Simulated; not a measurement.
WS$_{2}$ (P6_3/mmc), relaxed with LDA (plane waves, PAW): a = b = 3.1271 Å, c = 12.1576 Å, α = β = 90.00°, γ = 120.00°.

```
Quantity                              Value
------------------------------------  -----
gap (eV)                               0.83
ΔH_f (eV/atom)                        -0.95
K_Hill (GPa)                           61.8
G_Hill (GPa)                           47.9
ε∞                                     11.6
ε0                                     11.7
highest Γ mode, no LO–TO term (cm⁻¹)    441
electron conductivity mass (mₑ)        0.47
Θ_D (K)                                 312
```

Problem. The same phase is relaxed and computed with r²SCAN+D4 in the same code. What are the cell and these values now?

Solution. a = b = 3.1720 Å, c = 12.5522 Å, α = β = 90.00°, γ = 120.00°.

gap (eV): 1.18
ΔH_f (eV/atom): -0.92
K_Hill (GPa): 57.8
G_Hill (GPa): 41.3
ε∞: 10.6
ε0: 10.6
highest Γ mode, no LO–TO term (cm⁻¹): 443
electron conductivity mass (mₑ): 0.54
Θ_D (K): 293

WS2 (P6_3/mmc, W on 2c, S on 4f) is layered. The LDA run has no dispersion correction: LDA still binds the layers, but through its general overbinding and not through a description of dispersion. All cells were relaxed under the symmetry of their starts (and spin orders); stability against distortions was not tested throughout. Named crystals with no word on spin ran without spin polarisation. Spin–orbit coupling is left out wherever it is not named.

Potentials: the earlier of the program's two PAW sets. The files were generated under PBE; for other functionals the program regenerates the frozen cores, and for LDA and PBEsol the local potential too.

The program is a plane-wave DFT code.

Formation energies count from the lowest solids of the elements computed at the same level, not from gases.
